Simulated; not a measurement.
In plane-wave PAW r²SCAN, CoIrPt in the trigonal phase (P3m1; Co on 1a, Pt on 1b, Ir on 1c) relaxes to a = 2.693 Å, c = 6.578 Å. Co has 12 nearest neighbours from 2.56 Å (cuboctahedral); Pt has 12 nearest neighbours from 2.64 Å (cuboctahedral). Against the elements it lies at 0.013 eV/atom, with no fitted shifts.

Electronic character: metallic (no gap). The magnetic state found is ferromagnetic. The net moment is 1.01 μB per atom.

Bader charges are Co +0.50, Pt -0.28, Ir -0.23 e.

The start of the workflow was typed in or built on a structure type; neither database checked (COD, Materials Project) lists it. Its standing as an ambient phase is unchecked. Symmetry was held in the r²SCAN relaxation; whether a distortion lowers the energy is not shown. The final state is ferromagnetic, chosen from 3 collinear starts compared on coarse meshes (ties went to the first, and starts can fall back to one state), not a proven ground state. Other orbital occupations within this spin state were not tried. For itinerant 3d metals, meta-GGAs of the SCAN family and hybrids are commonly reported to give too large moments. Axis ratios of metals converge slowly with the k-mesh, so a and c are less sure than the volume. The references are the lowest solids computed at this level, not always the standard phases. Scalar-relativistic: spin–orbit coupling is off unless named, which matters more the heavier the elements.

Potentials: the earlier of the program's two PAW sets.
